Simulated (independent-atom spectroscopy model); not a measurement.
## Microprobe k-ratios of YbAl₂Si₂

Material: YbAl₂Si₂, density 4.474 g/cm³ (from a DFT-relaxed cell). Simulated microprobe data: single-scattering Monte Carlo (8000 tracks, Dirac elastic cross sections, Joy-Luo stopping), k-ratios against notional pure-element standards, absorption on the way out, no fluorescence or Coster-Kronig feeding. H to Be give no line.

Input settings:

```yaml
task: "epma"
elements: ["Yb", "Al", "Si"]
counts: [1, 2, 2]
density: 4.474   # g/cm^3
beam_energy: 15.0   # keV
take_off_angle: 52.5   # deg
```

Beam 15 keV at normal incidence, take-off angle 52.5°.

```
 line  mass share (%)  k-ratio  k / mass fraction  escaping fraction  mean depth (nm)
Yb Lα            61.1    0.513               0.84               0.98              260
Al Kα            19.0    0.196               1.03               0.80              410
Si Kα            19.8    0.140               0.71               0.54              400
```

Run: 0.66 s of CPU time on 1 thread of Intel(R) Xeon(R) Processor @ 2.60GHz (shared host), peak memory 0.87 GiB. The time includes the standards where they had not yet been cached.
